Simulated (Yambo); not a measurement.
Yambo run on CsICl2 (space group R-3m, No. 166). The wavefunctions are PBEsol (Quantum ESPRESSO, PseudoDojo norm-conserving, 70 Ry, without SOC) ones on a 2×2×2 mesh (15 occupied bands); a = b = c = 5.4485 Å, α = β = γ = 69.50°.

Yambo input:

```
rim_cut
gw0
dyson
el_el_corr
HF_and_locXC
ppa
em1d
RandQpts= 1000000
RandGvec= 1 Ry
EXXRLvcs= 70 Ry
VXCRLvcs= 280 Ry
Chimod= "HARTREE"
% BndsRnXp
 1 | 257 |
%
NGsBlkXp= 2 Ry
% LongDrXp
 1.0 | 1.0 | 1.0 |
%
PPAPntXp= 27.2114 eV
% GbndRnge
 1 | 257 |
%
GTermKind= "BG"
DysSolver= "n"
ExtendOut
% QPkrange
 2 | 2 | 16 | 16 |
 3 | 3 | 15 | 16 |
%
```

k points by index: 2 = L, 3 = F.

The o-*.qp file then holds:

```
#    K-point    Band    Eo [eV]    E [eV]    E-Eo [eV]    Vxc [eV]    Vnlxc [eV]    Sc|Eo [eV]    Sc|E [eV]    dSc/dw|Eo [eV]    Re(Z)    Im(Z)
#
    2    16    2.332479    3.588331    1.255852    -12.42269    -8.600472    -2.307059    -2.566365    -5.618150    0.828867    -0.001242
    3    15    0.000000    -1.012387    -1.012387    -12.57359    -16.00561    2.202603    2.419634    -5.832791    0.823483    -0.001316
    3    16    2.484057    3.807507    1.323450    -12.87053    -8.977731    -2.291597    -2.569346    -5.710385    0.826545    -0.001267
```
(The two width columns are left out.) Convergence of these settings isn't established.

Geometry relaxed with PBEsol.
